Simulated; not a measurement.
Mo (hcp (Mg type), P6_3/mmc) at seven volumes, plane-wave PAW PBEsol, shape and atoms relaxed at each. One row is withheld.

| V (Å³/atom) | P (GPa) |
|---|---|
| 14.208 | 28.59 |
| 14.676 | 17.66 |
| 15.145 | 8.16 |
| 15.613 | 0.01 |
| 16.082 | -6.98 |
| 16.550 | -12.97 |
| 17.018 | ? |

Task: Fit the shown pressures and predict the withheld one.

Result: P = (3/2)B₀(x^(7/2) − x^(5/2))[1 + (3/4)(B′ − 4)(x − 1)] with x = (V₀/V)^(2/3). Least squares on the six rows gives V₀ = 15.615 Å³/atom, B₀ = 251 GPa, B′ = 3.99. At V = 17.018, x = 0.9443 and P = -18.19 GPa. The run itself gave -18.11 GPa.

The start of the workflow was typed in or built on a structure type; the Crystallography Open Database copy checked does not list it. It is not the phase usual at ambient conditions (space group No. 229). The cell was relaxed with PBEsol under the symmetry of its start; of distortions, only those at the zone centre were tested, and some modes there are weakly imaginary. The run is not spin-polarised.

Potentials: the earlier of the program's two PAW sets. The files were generated under PBE; for other functionals the program regenerates the frozen cores, and for LDA and PBEsol the local potential too.
